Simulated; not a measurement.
Does relaxation matter for the field gradients of GaSb with phosphorus replacing Sb?

Start: a supercell of GaSb (zinc blende type, F-43m) built from a COD entry (the entry's cell lengths or inner coordinates differ somewhat from later room-temperature determinations), with all atoms left at the host's positions.

Space group F-43m (No. 216); a = 18.3540 Å.

| site | Wyckoff | site symmetry | x | y | z |
| --- | --- | --- | --- | --- | --- |
| Ga1 | 16e | .3m | 0.4167 | 0.0833 | 0.4167 |
| Ga3 | 24g | 2.mm | 0.7500 | 0.0833 | 0.7500 |
| Ga5 | 48h | ..m | 0.7500 | 0.9167 | 0.5833 |
| Ga14 | 4d | -43m | 0.7500 | 0.7500 | 0.7500 |
| Ga18 | 16e | .3m | 0.0833 | 0.5833 | 0.9167 |
| P | 4a | -43m | 0.5000 | 0.0000 | 0.5000 |
| Sb29 | 48h | ..m | 0.6667 | 0.0000 | 0.6667 |
| Sb32 | 16e | .3m | 0.8333 | 0.8333 | 0.6667 |
| Sb36 | 16e | .3m | 0.1667 | 0.6667 | 0.8333 |
| Sb42 | 24f | 2.mm | 0.0000 | 0.6667 | 0.0000 |

One atom of each set is listed; the run and its k-mesh use a cell of 54 atoms with edges of 12.98, 12.98, 12.98 Å.

All values are calculated (DFT, PBE, plane waves and PAW, scalar-relativistic, 420 eV cutoff, Γ-centred 2×2×2 k-points, Fermi–Dirac smearing 0.01 eV), not measured.

The largest force at the start is 1.2 eV/Å. Relaxing the ions at fixed cell moves them by 0.201 Å at most (atom 1, Ga) and 0.058 Å rms.

```json
{"site": "Ga1", "moved (Å)": "0.201", "first shell before": "1 P at 2.65 Å, 3 Sb at 2.65 Å", "first shell after": "1 P at 2.45 Å, 3 Sb at 2.69 Å", "V_zz before (10²¹ V/m²)": "3.04", "η before": "0.00"}
{"site": "Ga3", "moved (Å)": "0.003", "first shell before": "4 Sb at 2.65 Å", "first shell after": "4 Sb at 2.65–2.68 Å", "V_zz before (10²¹ V/m²)": "0.081", "η before": "0.24"}
{"site": "Ga5", "moved (Å)": "0.007", "first shell before": "4 Sb at 2.65 Å", "first shell after": "4 Sb at 2.65 Å", "V_zz before (10²¹ V/m²)": "0.034", "η before": "0.72"}
{"site": "Ga18", "moved (Å)": "0.002", "first shell before": "4 Sb at 2.65 Å", "first shell after": "4 Sb at 2.65 Å", "V_zz before (10²¹ V/m²)": "<0.005", "η before": "–"}
{"site": "P", "moved (Å)": "0.000", "first shell before": "4 Ga at 2.65 Å", "first shell after": "4 Ga at 2.45 Å", "V_zz before (10²¹ V/m²)": "0.00", "η before": "–"}
{"site": "Sb29", "moved (Å)": "0.041", "first shell before": "4 Ga at 2.65 Å", "first shell after": "4 Ga at 2.65–2.69 Å", "V_zz before (10²¹ V/m²)": "0.70", "η before": "0.45"}
{"site": "Sb32", "moved (Å)": "0.000", "first shell before": "4 Ga at 2.65 Å", "first shell after": "4 Ga at 2.65 Å", "V_zz before (10²¹ V/m²)": "0.11", "η before": "0.00"}
{"site": "Sb36", "moved (Å)": "0.001", "first shell before": "4 Ga at 2.65 Å", "first shell after": "4 Ga at 2.65 Å", "V_zz before (10²¹ V/m²)": "0.059", "η before": "0.00"}
{"site": "Sb42", "moved (Å)": "0.004", "first shell before": "4 Ga at 2.65 Å", "first shell after": "4 Ga at 2.65 Å", "V_zz before (10²¹ V/m²)": "-0.092", "η before": "0.71"}
```

(1) What are V_zz and η after the relaxation?

## Answers

(1) 

```json
{"site": "Ga1", "V_zz after": "-0.73", "η after": "0.00", "change of V_zz": "-3.77"}
{"site": "Ga3", "V_zz after": "-0.79", "η after": "0.58", "change of V_zz": "–"}
{"site": "Ga5", "V_zz after": "0.24", "η after": "0.49", "change of V_zz": "+0.21"}
{"site": "Ga18", "V_zz after": "0.054", "η after": "0.00", "change of V_zz": "+0.05"}
{"site": "P", "V_zz after": "0.00", "η after": "–", "change of V_zz": "0.00"}
{"site": "Sb29", "V_zz after": "2.99", "η after": "0.11", "change of V_zz": "+2.29"}
{"site": "Sb32", "V_zz after": "-0.069", "η after": "0.00", "change of V_zz": "-0.18"}
{"site": "Sb36", "V_zz after": "-0.35", "η after": "0.00", "change of V_zz": "-0.41"}
{"site": "Sb42", "V_zz after": "0.15", "η after": "0.57", "change of V_zz": "–"}
```

The largest change of V_zz along a kept axis is on Ga1, from 3.04 to -0.73. On Sb29 V_xx and V_yy change places (or their axes turn by over 50°), so the two values of η hide a larger change. V_zz changes sign on Ga1 (same axis), Sb32 (same axis), Sb36 (same axis). On Sb42, Ga3 the largest principal value lies along another axis in the second run, so the two V_zz can't be compared directly. Other sites without a gradient aren't listed.

The run isn't spin-polarised, and a state with spin may lie lower. The defect repeats with the cell of 54 atoms, so it feels its images: sites between two images don't show the values beside a lone defect, and zeros or small values of η there can come from the images' arrangement. The defect cell has no gap above 0.1 eV on its mesh, so the values can hang on the smearing and the k-mesh. Without spin–orbit coupling (the program notes it for Sb) the gradients can shift by some per cent, and by up to a factor of two, as the program warns. With these PAW files V_zz is typically within 2 to 3 % of all-electron values, but misses above 10 % occur on Sb.
Before: The neighbours have not yet relaxed around the defect (largest force 1.2 eV/Å), so a real crystal will differ.
After: The relaxation keeps the site symmetry -43m of the start, so the impurity can't leave its site; a distortion that would localise the partly filled state isn't explored.

Timing: of two timed runs behind this (inputs of 54 atoms), the shorter needed 83 s of wall time and the longer 3.9 min, on 4 threads of Arm Neoverse V2. Launch command: `dft run input.yaml --threads 4 --pin off --max-ram 8192MiB --backend cpu --events-out ev --progress --plain --runs-dir out`. The machines were shared, so the times are rough. The program was a development build.
